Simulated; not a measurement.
hypothetical WSe$_{2}$ (fluorite type, space group Fm-3m)

```xyz
3
Lattice="0.0000 3.1307 3.1307 3.1307 0.0000 3.1307 3.1307 3.1307 0.0000" Properties=species:S:1:pos:R:3 pbc="T T T"
W      0.0000     0.0000     0.0000
Se     1.5653     1.5653     1.5653
Se     4.6960     4.6960     4.6960
```

In each cell atom 1 (W, nearest neighbour Se at 2.711 Å; its periodic images, 4.4 Å or more away, move with it) moves by s·(0.707, 0.707, 0.000) (along Cartesian [110]), the rest being held.

All values below come from r2SCAN (plane waves to 500 eV, PAW, scalar-relativistic). k mesh 10×10×10 (Γ-centred), Fermi-Dirac smearing 0.05 eV. Energies are smeared free energies. With partly filled bands, energies and forces of such displacements shift with the k mesh and the smearing. On this mesh the relaxed cell isn't quite at rest: it carries a pressure of 0.2 GPa (compression positive) at the zero of the scan. Relaxed WSe2 ends ferromagnetic. Spin-orbit coupling is left out, though W is heavy. The PAW data are the program's earlier set. WSe2 was placed on the fluorite prototype; in this space group it isn't among the measured cells at hand, so it is a hypothetical phase, unless it forms under other conditions; the measured ambient cells at hand have space group No. 194. WSe2 was relaxed with its symmetry unable to fall. Other magnetic orders were not checked, so this need not be the ground state. The zero of ΔE is the undisplaced structure. The last digit holds for this mesh only.

```tsv
s (Å)	ΔE (meV/cell)
-0.540	1365.1
-0.432	856.7
-0.324	withheld
-0.216	194.9
-0.108	46.7
0.000	0.0
0.108	46.7
0.216	194.9
0.324	withheld
0.432	856.7
0.540	1365.1
```

### Question
Fit an even polynomial form (powers 2, 4, 6) to the given rows and predict ΔE at s = 0.324.

### Answer
Least squares on the 9 given rows: ΔE = (3963)·s² + (4959)·s⁴ + (-8560)·s⁶, in meV/cell with s in Å; root-mean-square residual 0.10 meV/cell. At 0.324 the fit gives 460.8 meV/cell; the calculation gives 463.0 meV/cell, so the interpolation is off by -2.2 (-0.5 %). The quadratic term alone would give 416.0 meV/cell.

(For displaced atoms, the force is minus the slope of the energy, and its curvature is a force constant, which sets phonon frequencies.)
